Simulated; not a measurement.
The relaxed structure here is a generated cell of WSe2: the first start was made by placing the elements on the sites of a structure type, and the end was not matched to a known phase here, so it may be hypothetical. Known forms of WSe2 include space group No. 194.

A relaxed structure of WSe$_{2}$. Space group P1 (No. 1). Level of theory: PBE (plane waves to 420 eV, PAW, scalar-relativistic).

```cif
data_Se6W3
_chemical_formula_sum 'W3 Se6'
_space_group_name_H-M_alt 'P 1'
_space_group_IT_number 1
_cell_length_a 5.69796
_cell_length_b 6.48213
_cell_length_c 6.54841
_cell_angle_alpha 60.671
_cell_angle_beta 89.695
_cell_angle_gamma 89.783
loop_
_space_group_symop_operation_xyz
  'x, y, z'
loop_
_atom_site_label
_atom_site_type_symbol
_atom_site_fract_x
_atom_site_fract_y
_atom_site_fract_z
_atom_site_occupancy
W1 W 0.60608 0.50737 0.36071 1
W2 W 0.14412 0.84597 0.66167 1
W3 W 0.83887 0.52172 0.00342 1
Se1 Se 0.87272 0.14899 0.36024 1
Se2 Se 0.92042 0.51367 0.63546 1
Se3 Se 0.36875 0.19774 0.64399 1
Se4 Se 0.95250 0.88180 0.99499 1
Se5 Se 0.40771 0.53513 0.98914 1
Se6 Se 0.41067 0.85405 0.33760 1
```

For WSe2, the volume per atom is 23.43 Å³. The band gap is zero (metallic), the density of states at the Fermi level is about 0.47 states/eV/atom (0.05 eV Fermi–Dirac broadening, 8×8×8 k-mesh) and the shortest distances is Se–W 2.38 Å; W–W 2.65 Å; Se–Se 3.24 Å. The k-mesh comes out as 8×8×8.

Band energies at high-symmetry points (eV from the Fermi level; labels of this space group; no spin-orbit coupling), from −5 eV up to 4.6 eV:

```
point                                                                                                                                                                      energies
-----  ----------------------------------------------------------------------------------------------------------------------------------------------------------------------------
Γ      -4.91 -4.61 -4.60 -4.32 -3.82 -3.68 -3.63 -3.35 -3.12 -2.87 -2.61 -2.14 -1.73 -1.57 -1.40 -0.98 -0.40 -0.05 0.30 0.48 0.71 0.96 1.20 1.78 2.03 2.50 2.67 3.10 3.50 4.03 4.26
X                -4.93 -4.87 -4.72 -4.52 -4.39 -4.08 -3.64 -3.37 -3.21 -3.03 -2.75 -2.14 -1.73 -1.58 -1.29 -0.83 -0.44 -0.04 0.15 0.32 1.11 1.36 1.78 2.19 2.51 2.95 3.34 3.40 4.43
Y          -4.88 -4.72 -4.38 -4.18 -3.98 -3.80 -3.59 -3.35 -2.99 -2.72 -2.69 -2.34 -2.26 -1.85 -1.46 -0.97 -0.45 -0.27 -0.04 0.93 1.03 1.11 1.26 1.60 1.81 2.62 2.97 3.15 4.17 4.38
Z               -4.94 -4.56 -4.42 -4.17 -3.87 -3.66 -3.50 -3.43 -3.24 -2.57 -2.52 -2.37 -1.91 -1.57 -1.36 -1.04 -0.69 -0.52 -0.28 0.51 0.82 1.24 1.43 1.53 2.26 2.39 3.06 3.61 3.67
R                 -4.73 -4.53 -4.29 -4.01 -3.71 -3.05 -2.88 -2.74 -2.64 -2.28 -2.00 -1.75 -1.71 -1.38 -1.12 -0.91 -0.07 0.28 0.77 1.01 1.34 1.63 1.65 2.12 2.49 3.11 3.54 3.67 4.40
T           -4.86 -4.77 -4.33 -4.11 -3.90 -3.73 -3.64 -3.49 -2.82 -2.68 -2.41 -2.18 -1.98 -1.65 -1.57 -1.50 -0.80 -0.55 0.43 0.44 1.06 1.27 1.55 1.75 2.02 2.32 2.91 3.29 3.44 4.55
U                 -4.87 -4.78 -4.44 -4.09 -3.52 -3.15 -2.90 -2.60 -2.56 -2.26 -2.16 -1.78 -1.45 -1.28 -0.83 -0.71 -0.07 0.22 0.68 1.03 1.07 1.23 1.54 2.30 2.40 3.03 3.39 3.81 4.22
V                 -4.96 -4.60 -4.37 -4.06 -3.66 -3.22 -2.90 -2.78 -2.45 -2.34 -2.09 -1.84 -1.61 -1.14 -0.94 -0.76 -0.29 0.47 0.75 1.09 1.23 1.43 1.85 2.11 2.59 3.17 3.25 3.63 3.78
```

No spin polarisation in the result.

It was reached from a disturbed copy of a P6₂22 (No. 180) cell (AFLOW prototype A2B_hP9_180_j_c (C8, as in SiO2)), against which it lies -0.29 eV/atom.
